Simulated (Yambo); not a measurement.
Yambo run on Pb2SeS (space group P4/mmm, No. 123). The wavefunctions are PBE (stringent potentials; Quantum ESPRESSO, PseudoDojo norm-conserving, 104 Ry, scalar-relativistic) ones on a 2×2×2 mesh (37 occupied bands); a = b = 4.240 Å, c = 6.019 Å, α = β = γ = 90.00°.

Yambo input:

```
rim_cut
gw0
dyson
el_el_corr
HF_and_locXC
ppa
em1d
RandQpts= 1000000
RandGvec= 1 Ry
EXXRLvcs= 104 Ry
VXCRLvcs= 416 Ry
Chimod= "HARTREE"
% BndsRnXp
 18 | 326 |
%
NGsBlkXp= 12 Ry
% LongDrXp
 1.0 | 1.0 | 1.0 |
%
PPAPntXp= 27.2114 eV
% GbndRnge
 1 | 180 |
%
GTermKind= "BG"
DysSolver= "n"
ExtendOut
% QPkrange
 4 | 4 | 37 | 38 |
%
```

k points by index: 4 = R.

Resulting energies as the program prints them:

```
#    K-point    Band    Eo [eV]    E [eV]    E-Eo [eV]    Vxc [eV]    Vnlxc [eV]    Sc|Eo [eV]    Sc|E [eV]    dSc/dw|Eo [eV]    Re(Z)    Im(Z)
#
    4    37    0.000000    -0.320157    -0.320157    -14.51865    -16.03685    1.118277    1.198041    -6.778081    0.800581    -0.001214
    4    38    0.155426    -0.014156    -0.169583    -9.849755    -6.192762    -3.865196    -3.826575    -6.200513    0.814420    -0.001187
```
(The two width columns are left out.) Convergence of these settings isn't established.

Spin-orbit coupling is not included.

Geometry relaxed with PBEsol.

The structure is a Materials Project entry; no match was found in the copy of COD used, and its stability was not checked.
